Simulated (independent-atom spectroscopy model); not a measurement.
Angle-resolved photoemission from 1.2 nm InP on GaAs

Simulated: angle-resolved photoelectron peak ratio of a uniform film on a substrate, with effective attenuation lengths from TPP-2M inelastic mean free paths (nominal band gaps) corrected for elastic scattering by the single-scattering albedo, Dirac-Hartree-Slater cross sections, magic-angle geometry in the dipole approximation. Angles are from the surface normal. Film InP (4.55 g/cm³) on GaAs (5.32 g/cm³), photon energy 1486.7 eV, peaks In 3d5/2 (film) and Ga 2p3/2 (substrate).

Attenuation lengths: 2.03 nm for the film peak in the film, 0.901 nm for the substrate peak in the film and 0.826 nm in the substrate.

The ratio is R = R∞·[1 − exp(−d/(L_f cos θ))]/exp(−d/(L_s cos θ)), with L_f and L_s the first two lengths and R∞ = 1.282 the ratio of the bulk signals, which holds the third.

| emission angle (°) | film/substrate ratio |
| --- | --- |
| 0 | 2.17 |
| 10 | 2.24 |
| 20 | 2.47 |
| 30 | 2.95 |
| 40 | 3.92 |
| 45 | 4.77 |
| 50 | 6.12 |
| 55 | 8.40 |
